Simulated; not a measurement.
Is this Ti4H3 stable against decomposition?

Computed with DFT PBE, scalar-relativistic, plane waves, PAW. Settings: cutoff 420 eV, Γ-centred meshes spaced at most about 0.3 Å⁻¹, and about 0.25 Å⁻¹ or finer for metals (2π included), Gaussian smearing. No spin polarisation.

The zero of energy is the elements' standard structures at the same level (H₂ as a molecule); no fitted shifts are applied.

These are static total energies at zero pressure. With hydrogen, zero-point motion can shift formation energies by some tens of meV/atom.

The competitors are the elements and 7 reference phases of this chemical system (from databases or known types: Ti2H, Ti2H3, Ti4H3, Ti4H5, Ti4H7, TiH, TiH2), relaxed at the same level; other known phases may be missing.

The candidate was reached from: random cell.

```
Ti H
1.0
     4.17665    0.00000    0.00000
     0.00000    4.17665    0.00000
     0.00000    0.00000    4.17665
Ti H
4 3
Direct
  0.00000 0.50000 0.50000
  0.50000 0.00000 0.50000
  0.50000 0.50000 0.00000
  0.00000 0.00000 0.00000
  0.50000 0.00000 0.00000
  0.00000 0.50000 0.00000
  0.00000 0.00000 0.50000
```

The lowest competing mixture at this composition:

```csv
phase,space group,source,share of atoms,ΔE_f (eV/atom)
Ti,-,element,0.3571,-0.0055
TiH2,I4/mmm (No. 139),Materials Project,0.6429,-0.494
```

The lowest database cell of Ti (-0.0055) lies slightly below the reference, hence the non-zero entry.

Task: What are the hull's energy here, the candidate's formation energy and its margin?

Result: The hull lies at -0.320 eV/atom, the weighted sum of the last column. The candidate has -0.259 eV/atom, which is 61 meV/atom above it. The candidate matches no cell in the subsets of the Crystallography Open Database and the Materials Project at hand. Checks: unstable against strain, though with phonons real on a 2×2×2 q mesh, imaginary between its points (to 37i cm⁻¹, which can come from the interpolation). So it is a saddle point, neither stable nor metastable.
